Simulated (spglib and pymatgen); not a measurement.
# Mg3Sb2 structure problem

The cell below is in an arbitrary setting: basis, origin, orientation and order of atoms are not standard.

```
Mg3Sb2
1.0
    4.57252     0.00000     7.24475
    4.57252     0.00000     0.00000
    2.28626     3.95992    -7.24475
Mg Sb
3 2
Direct
  0.99477   0.50991   0.16940
  0.02806   0.14329   0.83607
  0.96148   0.87653   0.50273
  0.43331   0.73804   0.83607
  0.55623   0.28178   0.50273
```

Q: Determine the space group and list the independent atoms.

A: Trigonal, point group -3m, Pearson symbol hP5; the primitive cell holds 5 atoms. Sites, in one of the equivalent choices of origin:

Space group P-3m1 (No. 164); a = b = 4.573 Å, c = 7.245 Å, α = β = 90.00°, γ = 120.00°

```
atom  site  symmetry       x       y       z
----  ----  --------  ------  ------  ------
Mg      1a      -3m.  0.0000  0.0000  0.0000
Mg      2d       3m.  0.3333  0.6667  0.3666
Sb      2d       3m.  0.6667  0.3333  0.2281
```

The structure is the DFT-relaxed one (GGA, GGA+U or r2SCAN) of Materials Project entry mp-2646. Worked out with spglib and pymatgen to 0.01 Å.
